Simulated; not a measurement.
GaN:
```
CELL_PARAMETERS angstrom
      5.50919     0.00000     0.00000
      0.00000     5.50919     0.00000
      0.00000     0.00000     5.50919
ATOMIC_POSITIONS crystal
  Ga 0.25000 0.00000 0.50000
  Ga 0.50000 0.25000 0.00000
  Ga 0.50000 0.75000 0.00000
  Ga 0.75000 0.00000 0.50000
  Ga 0.00000 0.50000 0.75000
  Ga 0.00000 0.50000 0.25000
  N  0.25000 0.50000 0.00000
  N  0.00000 0.25000 0.50000
  N  0.00000 0.75000 0.50000
  N  0.75000 0.50000 0.00000
  N  0.50000 0.00000 0.75000
  N  0.50000 0.00000 0.25000
```

This is the r²SCAN-relaxed structure.

All from the unnamed program at the r²SCAN level (PAW), unless another level is named. Estimate the Bader charges.

Ga +1.66, N -1.66 e.

Space group Pm-3n. The start of the workflow was typed in or built on a structure type; neither database checked (COD, Materials Project) lists it. It is not the phase usual at ambient conditions (space group No. 186, 216). Symmetry was held in the r²SCAN relaxation; whether a distortion lowers the energy is not shown.

Potentials: the later of the program's two PAW sets.
